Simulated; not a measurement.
The relaxed structure here is a generated cell of Si2Ni: the first start was made by placing the elements on the sites of a structure type, and the end was not matched to a known phase here, so it may be hypothetical. Known forms of Si2Ni include space group No. 225.

One stationary structure of Si2Ni. Space group P6/mmm (No. 191), AFLOW prototype A2B_hP6_191_h_e (C_h, as in Cu2Te). The numbers are results of r2SCAN (plane waves to 500 eV, PAW, scalar-relativistic), not measurements.

Space group P6/mmm (No. 191); a = 4.0798 Å, b = 4.0798 Å, c = 6.0162 Å, α = 90.00°, β = 90.00°, γ = 120.00°

```tsv
atom	site	symmetry	x	y	z
Si	4h	3m.	0.3333	0.6667	0.2014
Ni	2e	6mm	0.0000	0.0000	0.2802
```

For Si2Ni, the volume per atom comes out as 14.45 Å³. The band gap is zero (metallic) and the density of states at the Fermi level comes out as about 0.18 states/eV/atom (0.05 eV Fermi–Dirac broadening, 13×13×8 k-mesh). The magnetic moment is zero (the starting moments vanished), the shortest distances is Si–Si 2.36 Å; Ni–Si 2.40 Å; Ni–Ni 2.64 Å and the k-mesh comes out as 13×13×8.

Band energies at high-symmetry points (eV from the Fermi level; labels of this space group; no spin-orbit coupling), from −5 eV up to 0.8 eV:

```csv
point,energies
Γ,-4.34 -4.34 -2.86 -2.59 -2.59 -2.36 -1.78 -1.78 -0.83 -0.23 -0.23 -0.23 -0.23
M,-4.96 -4.14 -3.62 -3.54 -3.04 -2.77 -2.61 -2.24 -2.13 -1.61 -1.23 -1.17 -0.61 -0.14
K,-4.26 -4.26 -2.56 -2.56 -2.51 -2.51 -2.33 -1.45 -1.45 -1.35 -1.35 -0.54 -0.31
A,-5.00 -4.62 -4.62 -2.69 -2.47 -2.45 -2.45 -2.08 -2.08 -1.25 -0.42 -0.21 -0.21 0.37 0.74 0.74 0.79 0.79
L,-3.93 -3.77 -3.36 -2.85 -2.81 -2.71 -2.70 -2.67 -2.04 -1.98 -1.26 -1.19 -1.03
H,-3.01 -3.01 -2.68 -2.68 -2.39 -2.39 -1.96 -1.80 -1.72 -1.72 -1.13 -1.13
```

No spin polarisation in the result: the starting moments vanished. A magnetic state may lie lower.

The run could not lose the symmetry of its start: the end is stationary, and may be a saddle point rather than a minimum.
